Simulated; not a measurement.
Si3N4 in space group Fd-3m (No. 227; Si on 16c, Si on 8b, N on 32e) under volume change, PBEsol (plane waves, PAW), shape and atoms relaxed at each volume.

```csv
V (Å³/atom),E − E(relaxed) (meV/atom),P (GPa),gap on the k-mesh (eV)
7.544,75.8,35.27,3.66
7.793,31.9,21.67,3.53
8.042,7.6,10.00,3.41
8.291,0.0,0.00,3.29
8.539,6.8,-8.58,3.17
8.788,26.0,-15.92,3.07
9.037,55.7,-22.19,2.96
```

Question: What does a third-order Birch–Murnaghan fit give for V₀, B₀ and B′?

Answer: V₀ = 8.29 Å³/atom, B₀ = 308 GPa, B′ = 4.1.

Question: How does the gap respond to pressure near equilibrium?

Answer: dE_g/d ln V ≈ -3.9 eV, so dE_g/dP = −(dE_g/d ln V)/B₀ ≈ 13 meV/GPa (for the gap sampled on this mesh).

The PBEsol relaxation kept the symmetry of its start.

Potentials: the earlier of the program's two PAW sets. The files were generated under PBE; for other functionals the program regenerates the frozen cores, and for LDA and PBEsol the local potential too.
